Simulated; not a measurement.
Q: Name crystals whose computed values (r²SCAN (plane waves, PAW)) fall in these windows: gap (eV) 0.53 to 0.65; electron conductivity mass (mₑ) 0.057 to 0.073.

A: 

| crystal | gap (eV) | electron conductivity mass (mₑ) |
|---|---|---|
| CdTe, P6_422 (Cd on 3c, Te on 3d) | 0.60 | 0.068 |
| CdTe, P3_221 (Cd on 3a, Te on 3b) | 0.60 | 0.068 |
| ZnSnN2, Pna2_1 (Zn on 4a, Sn on 4a, N on 4a, N on 4a) | 0.53 | 0.068 |
| Ca3BiP, anti-perovskite | 0.64 | 0.066 |
Others may fit too.

The two CdTe rows are mirror images of one structure, to within the relaxation, and not two polymorphs; their labels differ in handedness, and one is trigonal rather than hexagonal because the P3_221 cell relaxed slightly less close to the ideal hexagonal sites. The P3_221 cell started from a typed or built geometry. Not the usual ambient phase: CdTe, P6_422 (Cd on 3c, Te on 3d); CdTe, P3_221 (Cd on 3a, Te on 3b). Standing as an ambient phase not checked: Ca3BiP, anti-perovskite. All cells were relaxed under the symmetry of their starts (and spin orders); stability against distortions was not tested throughout. Scalar-relativistic: spin–orbit coupling is off unless named, which matters more the heavier the elements.

Potentials: the later of the program's two PAW sets.
